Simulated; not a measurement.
Input:

Input:
```yaml
crystal:
  lattice:
    - [-1.9048293016, 1.9048293016, 1.7892122261]
    - [1.9048293016, -1.9048293016, 1.7892122261]
    - [1.9048293016, 1.9048293016, -1.7892122261]
  atoms:
    - { symbol: Hg, position: [0.0, 0.0, 0.0] }
kpoints:
  mp_grid: { grid: [16, 16, 16] }
  band_path:
    path:
      - [[0.0, 0.0, 0.0], [0.0, 0.0, 0.5], [-0.5, 0.5, 0.5], [0.0, 0.0, 0.0], [0.4705726174, 0.4705726174, -0.4705726174]]  # Γ-X-M-Γ-Z
      - [[-0.4705726174, 0.5294273826, 0.4705726174], [-0.5, 0.5, 0.5]]  # Z_0-M
      - [[0.0, 0.0, 0.5], [0.25, 0.25, 0.25], [0.0, 0.5, 0.0], [0.0, 0.0, 0.0]]  # X-P-N-Γ
    npoints: 14
hamiltonian:
  xc: r2scan
  dispersion: d4
  pseudopotentials: { kind: paw }
scf:
  n_extra_bands: 8
  convergence: { dr2_threshold: 0.0000000001 }
  occupations: { method: gaussian, width: 0.1 }
checkpoint: { write: metal.run }
output:
  forces: true
  stress: true
  eigenvalues: true
  cutoff_correction: 700 eV
  dos:
    e_range: [-15.0, 12.0]
    de: 0.05
    nscf_kmesh: { grid: [24, 24, 24] }
    projected: { site_lists: { cell: [Hg] } }
```

Output (shortened):

```
Pseudopotential: Hg, paw, valence charge 20
Functional definition: r2SCAN
Crystal: 1 atoms, lattice volume = 25.968 Å³
Basis set: ecut = 500 eV, 651 PW (Γ), exchange–correlation on 96×96×96 points (64 copies of the dense FFT grid, shifted against one another)
Bands: 18, of which v1, the nominal top of the filled ones, is band 10 counted from 1 (9 counted from 0)
Symmetry: 16 space group operations
Space group: I4/mmm (ITA 139), of the structure as read, at distance tolerance 3.0e-5 Å
k-points: 349 of 4096
SCF iter   1: F=—  HF=-13827.971774 eV  |F-HF|=—  |Δ(HF+E_count)|=         —  Δρ=8.48e-3  dr2=2.31e-2  dr2_τ=1.21e-3  ethr=1.77e-3  ⟨swp⟩=5.5  Hψ=31949  notcnv=0  defer=453
preconditioner: auto → Kerker (q_TF=auto, 2.612 Å⁻¹)
SCF iter   2: F=—  HF=-13827.967206 eV  |F-HF|=—  |Δ(HF+E_count)|=   4.57e-3  Δρ=4.41e-3  dr2=6.54e-3  dr2_τ=3.33e-4  ethr=1.15e-4  ⟨swp⟩=1.0  Hψ=9081  notcnv=0  defer=513
SCF iter   3: F=—  HF=-13827.965961 eV  |F-HF|=—  |Δ(HF+E_count)|=   1.24e-3  Δρ=1.13e-3  dr2=3.16e-4  dr2_τ=1.47e-5  ethr=3.27e-5  ⟨swp⟩=2.2  Hψ=7037  notcnv=0  defer=513
SCF iter   4: F=—  HF=-13827.966068 eV  |F-HF|=—  |Δ(HF+E_count)|=   1.07e-4  Δρ=2.81e-4  dr2=1.22e-5  dr2_τ=8.29e-7  ethr=1.58e-6  ⟨swp⟩=2.4  Hψ=7567  notcnv=0  defer=513
SCF iter   5: F=—  HF=-13827.966083 eV  |F-HF|=—  |Δ(HF+E_count)|=   1.47e-5  Δρ=7.24e-5  dr2=1.13e-6  dr2_τ=1.63e-7  ethr=6.11e-8  ⟨swp⟩=2.6  Hψ=8532  notcnv=0  defer=513
SCF iter   6: F=—  HF=-13827.966083 eV  |F-HF|=—  |Δ(HF+E_count)|=   5.29e-7  Δρ=1.32e-5  dr2=4.36e-8  dr2_τ=1.19e-8  ethr=5.65e-9  ⟨swp⟩=2.0  Hψ=7603  notcnv=0  defer=513
SCF iter   7: F=—  HF=-13827.966083 eV  |F-HF|=—  |Δ(HF+E_count)|=   1.72e-8  Δρ=3.37e-6  dr2=2.44e-9  dr2_τ=7.67e-11  ethr=2.18e-10  ⟨swp⟩=2.1  Hψ=7345  notcnv=0  defer=513
SCF iter   8: F=-13827.966083 eV  HF=-13827.966083 eV  |F-HF|=4.73e-11  |Δ(HF+E_count)|=   4.05e-9  Δρ=4.71e-7  dr2=5.03e-11  dr2_τ=3.55e-12  ethr=1.00e-12  ⟨swp⟩=7.9  Hψ=29837  notcnv=0
SCF 1 converged in 8 iterations: F = -13827.966083 eV  dr2 = 5.03e-11
NSCF: frozen V_eff on 115 k-points
NSCF: frozen V_eff on 1063 k-points
SCF converged after 8 iterations
Free energy (F): -13827.966083 eV
Harris-Foulkes:  -13827.966083 eV  (|F-HF|=4.73e-11)
Internal energy: -13827.964695 eV  (E = F + TS)
E sigma→0 (E₀):  -13827.965389 eV
Entropy (-TS):   -0.001389 eV (-1.389 meV/atom)
Estimated correction to a cutoff of 700 eV: -0.001978 eV
Fermi energy:    12.868643 eV
--- Per-component energies (eV) ---
  E_band       = -439.693488
  E_kinetic    = 605.387122
  E_local      = -2648.654134  (includes V_loc(G=0)·N_el)
  E_nonlocal   = 74.041960
  E_hartree    = 1131.311677
  E_xc         = -208.481941
  E_vxc        = -290.301187  (∫ρ·V_xc dr)
  E_paw        = -9972.431205  (= ΣΔE_a)
  E_vpaw       = -463.012867  (= ΣTr[D̂ρ^β])
  E_aug_tail   = 0.000382  (compensation charges beyond the density's cutoff)
  E_vtau       = 20.221810  (kinetic-family band-sum trace: ∫τ·v_τ [+ j·A + Jᵃ·Aᵃ] dr)
  E_ewald      = -2808.848667
  E_disp       = -0.140960  (pairwise vdW)
  E_core_change = -0.148928  (= ΣΔE_core)
  E_smearing   = -0.001389  (= −TS)
  E_closure    = 0.000000  (closes the sum)
  Σ components = -13827.966083   (vs F -13827.966083, Δ=0.00e0)
  [band-id]    e_kinetic+e_local+e_nonlocal+2·e_hartree+e_vxc+e_vpaw+e_augmentation_tail+e_vtau = -439.693561   (vs E_band -439.693488, Δ=-7.32e-5)
--- Forces (eV/Å), atoms counted from 1 ---
  atom   1  Hg     0.00000000     0.00000000     0.00000000
  max |Σ_I F_I| component: 0.0 eV/Å
--- Stress (GPa, compression-positive) ---
       -0.095516       0.000000       0.000000
        0.000000      -0.095516       0.000000
        0.000000       0.000000       0.066734
  P = ⅓ Tr σ = -0.0414 GPa (-0.414 kbar)
--- Band table (eV; the first three rows and the last of 349) ---
  k-point 0: bands = ["-104.0543", "-51.8718", "-51.8717", "-51.8717", "4.4445", "5.6095", "5.7672", "5.7672", "6.3621", "6.5349", "27.1837", "27.1837", "28.4635", "28.5381", "28.5381", "28.9819", "31.9289", "32.6863"]
  k-point 1: bands = ["-104.0542", "-51.8727", "-51.8721", "-51.8716", "4.5403", "5.6210", "5.7547", "5.8082", "6.3464", "6.5309", "26.2015", "27.3078", "28.1103", "28.3426", "28.4892", "28.5777", "32.3438", "33.2319"]
  k-point 2: bands = ["-104.0541", "-51.8756", "-51.8731", "-51.8715", "4.8043", "5.6736", "5.7193", "5.9269", "6.3080", "6.5196", "24.0935", "27.2176", "27.6189", "27.6769", "28.2258", "28.5591", "32.5588", "34.4674"]
  k-point 348: bands = ["-104.0527", "-51.8942", "-51.8942", "-51.8910", "5.1311", "5.1526", "6.8657", "6.8657", "6.9226", "15.4082", "16.4763", "16.4763", "17.8863", "22.6753", "23.7123", "34.5000", "39.0422", "39.0422"]
```

Cost: about 40 core-seconds (a rough figure) on shared cores.

The first step of the workflow began from a Materials Project structure, measured or hypothetical; the Crystallography Open Database copy checked does not list it. It is not the usual solid phase (space group No. 166). Symmetry was held in the r²SCAN+D4 relaxation; whether a distortion lowers the energy is not shown. The substance is a gas or liquid at ambient conditions. The pairwise dispersion correction was not fitted to metals. Scalar-relativistic: spin–orbit coupling is off unless named, which matters more the heavier the elements.

Potentials: the later of the program's two PAW sets.

The program is a plane-wave DFT code.
